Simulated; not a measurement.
Input:

Input:
```yaml
crystal:
  lattice:
    - [4.2452956095, 0.0, 0.0]
    - [0.0, 4.2452956095, 0.0]
    - [0.0, 0.0, 7.2016937791]
  atoms:
    - { symbol: La, position: [0.0, 0.5, 0.3128948945] }
    - { symbol: La, position: [0.5, 0.0, 0.6871051055] }
    - { symbol: Si, position: [0.0, 0.5, 0.8374479662] }
    - { symbol: Si, position: [0.5, 0.0, 0.1625520338] }
    - { symbol: Ru, position: [0.0, 0.0, 0.0] }
    - { symbol: Ru, position: [0.5, 0.5, 0.0] }
kpoints:
  mp_grid: { grid: [10, 10, 6] }
  band_path:
    path:
      - [[0.0, 0.0, 0.0], [0.0, 0.5, 0.0], [0.5, 0.5, 0.0], [0.0, 0.0, 0.0], [0.0, 0.0, 0.5], [0.0, 0.5, 0.5], [0.5, 0.5, 0.5], [0.0, 0.0, 0.5]]  # Γ-X-M-Γ-Z-R-A-Z
      - [[0.0, 0.5, 0.0], [0.0, 0.5, 0.5]]  # X-R
      - [[0.5, 0.5, 0.0], [0.5, 0.5, 0.5]]  # M-A
    npoints: 12
hamiltonian:
  xc: r2scan
  pseudopotentials: { kind: paw }
scf:
  n_extra_bands: 12
  convergence: { dr2_threshold: 0.0000000001 }
  occupations: { method: gaussian, width: 0.05 }
checkpoint: { write: metal.run }
output:
  forces: true
  stress: true
  eigenvalues: true
  cutoff_correction: 700 eV
  dos:
    e_range: [-15.0, 12.0]
    de: 0.05
    nscf_kmesh: { grid: [15, 15, 9] }
    projected: { site_lists: { cell: [La, Ru, Si] } }
```

Output (shortened):

```
La: projections on atomic orbitals take those of the free atom [Kr 4d10] 4f0 5s2 5p6 5d1 6s2, of charge +0.00 (hamiltonian.pseudopotentials.projection_atoms) …
Pseudopotential: La, paw, valence charge 11
Pseudopotential: Si, paw, valence charge 4
Pseudopotential: Ru, paw, valence charge 16
Functional definition: r2SCAN
Crystal: 6 atoms, lattice volume = 129.793 Å³
Basis set: ecut = 500 eV, 3299 PW (Γ), exchange–correlation on 128×128×216 points (64 copies of the dense FFT grid, shifted against one another)
Bands: 43, of which v1, the nominal top of the filled ones, is band 31 counted from 1 (30 counted from 0)
Symmetry: 16 space group operations
Space group: P4/nmm (ITA 129), of the structure as read, at distance tolerance 5.1e-5 Å
k-points: 84 of 600
SCF iter   1: F=—  HF=-25593.874558 eV  |F-HF|=—  |Δ(HF+E_count)|=         —  Δρ=9.38e-3  dr2=2.63e-1  dr2_τ=5.57e-2  ethr=1.77e-3  ⟨swp⟩=6.6  Hψ=15004  notcnv=0  defer=66
preconditioner: auto → Kerker (q_TF=auto, 2.412 Å⁻¹)
SCF iter   2: F=—  HF=-25593.982405 eV  |F-HF|=—  |Δ(HF+E_count)|=   1.08e-1  Δρ=5.08e-3  dr2=5.52e-2  dr2_τ=4.12e-3  ethr=4.24e-4  ⟨swp⟩=3.6  Hψ=6840  notcnv=0  defer=592
SCF iter   3: F=—  HF=-25593.977470 eV  |F-HF|=—  |Δ(HF+E_count)|=   4.93e-3  Δρ=1.83e-3  dr2=1.79e-2  dr2_τ=8.73e-4  ethr=8.90e-5  ⟨swp⟩=3.7  Hψ=5337  notcnv=0  defer=592
SCF iter   4: F=—  HF=-25593.976539 eV  |F-HF|=—  |Δ(HF+E_count)|=   9.32e-4  Δρ=6.50e-4  dr2=8.94e-4  dr2_τ=3.52e-5  ethr=2.89e-5  ⟨swp⟩=2.5  Hψ=4129  notcnv=0  defer=592
SCF iter   5: F=—  HF=-25593.976749 eV  |F-HF|=—  |Δ(HF+E_count)|=   2.10e-4  Δρ=3.70e-4  dr2=9.54e-4  dr2_τ=1.54e-5  ethr=1.44e-6  ⟨swp⟩=2.0  Hψ=5138  notcnv=0  defer=592
SCF iter   6: F=—  HF=-25593.976736 eV  |F-HF|=—  |Δ(HF+E_count)|=   1.29e-5  Δρ=1.09e-4  dr2=2.64e-5  dr2_τ=6.00e-7  ethr=1.44e-6  ⟨swp⟩=2.0  Hψ=3930  notcnv=0  defer=592
SCF iter   7: F=—  HF=-25593.976752 eV  |F-HF|=—  |Δ(HF+E_count)|=   1.64e-5  Δρ=3.89e-5  dr2=3.21e-6  dr2_τ=2.33e-8  ethr=4.26e-8  ⟨swp⟩=2.0  Hψ=4856  notcnv=0  defer=592
SCF iter   8: F=—  HF=-25593.976756 eV  |F-HF|=—  |Δ(HF+E_count)|=   3.67e-6  Δρ=1.04e-5  dr2=3.94e-7  dr2_τ=7.58e-9  ethr=5.17e-9  ⟨swp⟩=2.0  Hψ=5617  notcnv=0  defer=592
SCF iter  12: F=-25593.976756 eV  HF=-25593.976756 eV  |F-HF|=7.28e-12  |Δ(HF+E_count)|=  5.09e-11  Δρ=1.00e-7  dr2=1.82e-11  dr2_τ=2.65e-13  ethr=1.00e-12  ⟨swp⟩=12.8  Hψ=18374  notcnv=0
SCF 1 converged in 12 iterations: F = -25593.976756 eV  dr2 = 1.82e-11
NSCF: frozen V_eff on 111 k-points
NSCF: frozen V_eff on 180 k-points
SCF converged after 12 iterations
Free energy (F): -25593.976756 eV
Harris-Foulkes:  -25593.976756 eV  (|F-HF|=7.28e-12)
Internal energy: -25593.968854 eV  (E = F + TS)
E sigma→0 (E₀):  -25593.972805 eV
Entropy (-TS):   -0.007902 eV (-1.317 meV/atom)
Estimated correction to a cutoff of 700 eV: -0.008942 eV
Fermi energy:    13.309103 eV
--- Per-component energies (eV) ---
  E_band       = -432.121858
  E_kinetic    = 1504.541835
  E_local      = -6467.883982  (includes V_loc(G=0)·N_el)
  E_nonlocal   = 924.209166
  E_hartree    = 2549.103042
  E_xc         = -739.861141
  E_vxc        = -960.528012  (∫ρ·V_xc dr)
  E_paw        = -18873.184443  (= ΣΔE_a)
  E_vpaw       = -589.239816  (= ΣTr[D̂ρ^β])
  E_aug_tail   = 0.000182  (compensation charges beyond the density's cutoff)
  E_vtau       = 58.572788  (kinetic-family band-sum trace: ∫τ·v_τ [+ j·A + Jᵃ·Aᵃ] dr)
  E_ewald      = -4490.255762
  E_core_change = -0.637752  (= ΣΔE_core)
  E_smearing   = -0.007902  (= −TS)
  E_closure    = 0.000000  (closes the sum)
  Σ components = -25593.976756   (vs F -25593.976756, Δ=0.00e0)
  [band-id]    e_kinetic+e_local+e_nonlocal+2·e_hartree+e_vxc+e_vpaw+e_augmentation_tail+e_vtau = -432.121753   (vs E_band -432.121858, Δ=1.05e-4)
--- Forces (eV/Å), atoms counted from 1 ---
  atom   1  La     0.00000000     0.00000000     0.00251776
  atom   2  La     0.00000000     0.00000000    -0.00251776
  atom   3  Si     0.00000000     0.00000000     0.00506332
  atom   4  Si     0.00000000     0.00000000    -0.00506332
  atom   5  Ru     0.00000000     0.00000000     0.00000000
  atom   6  Ru     0.00000000     0.00000000     0.00000000
  max |Σ_I F_I| component: 6.94e-18 eV/Å
--- Stress (GPa, compression-positive) ---
       -0.004613       0.000000       0.000000
        0.000000      -0.004613       0.000000
        0.000000       0.000000       0.005797
  P = ⅓ Tr σ = -0.0011 GPa (-0.011 kbar)
--- Band table (eV; the first three rows and the last of 84) ---
  k-point 0: bands = ["-61.0413", "-61.0080", "-30.4552", "-30.4552", "-30.2631", "-30.2631", "-30.2185", "-30.1685", "-20.3292", "-20.2608", "-3.9354", "-3.6502", "-3.6502", "-3.5507", "-3.5034", "-3.5034", "3.7051", "4.8091", "8.4792", "9.2114", "9.2114", …
  k-point 1: bands = ["-61.0413", "-61.0080", "-30.4552", "-30.4552", "-30.2631", "-30.2631", "-30.2186", "-30.1684", "-20.3274", "-20.2626", "-3.9178", "-3.6539", "-3.6539", "-3.5742", "-3.4994", "-3.4994", "3.7623", "4.8178", "8.4371", "9.2125", "9.2125", …
  k-point 2: bands = ["-61.0413", "-61.0080", "-30.4552", "-30.4552", "-30.2631", "-30.2631", "-30.2186", "-30.1684", "-20.3233", "-20.2667", "-3.8730", "-3.6610", "-3.6610", "-3.6306", "-3.4921", "-3.4921", "3.8867", "4.8288", "8.3783", "8.8522", "9.2148", …
  k-point 83: bands = ["-61.0244", "-61.0244", "-30.4849", "-30.4849", "-30.2428", "-30.2428", "-30.1916", "-30.1916", "-20.2611", "-20.2611", "-3.9355", "-3.9355", "-3.7343", "-3.7343", "-3.6611", "-3.6611", "5.1676", "5.1676", "8.1247", "8.1247", "10.4745", …
```

Cost: about 2.2 core-minutes (a rough figure) on shared cores.

The workflow started from a Materials Project entry (that database holds measured and hypothetical structures alike); the Crystallography Open Database files this formula in space group No. 129, but the cells were not matched. Whether it is the stable phase at ambient conditions was not checked. Symmetry was held in the r²SCAN relaxation; whether a distortion lowers the energy is not shown. No spin polarisation was allowed. Spin–orbit coupling is left out wherever it is not named.

Potentials: the later of the program's two PAW sets.

The program is a plane-wave DFT code.
